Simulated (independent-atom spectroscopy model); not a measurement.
# ErAl: neutron scattering length density

Material: ErAl, density 7.14 g/cm³ (from a DFT-relaxed cell). Calculated from tabulated bound coherent scattering lengths (real part) and cross sections, with absorption scaled as 1/v; nuclear scattering only. The compound holds a resonant absorber, so the scattering length and the 1/v rule are uncertain.

Wavelength 2.5 Å.

| Quantity | Value |
| --- | --- |
| Scattering length density | 2.49 × 10⁻⁶ Å⁻² |
| Critical q | 0.0112 Å⁻¹ |
| Absorption coefficient | 4.90 cm⁻¹ |
| Incoherent coefficient | 0.0245 cm⁻¹ |
| N × coherent cross section (no crystal structure) | 0.202 cm⁻¹ |
| 1/e length, absorption and incoherent | 2.03 mm |
| X-ray scattering length density at Cu Kα (rₑNΣf₁, Henke) | 44.8 × 10⁻⁶ Å⁻² |
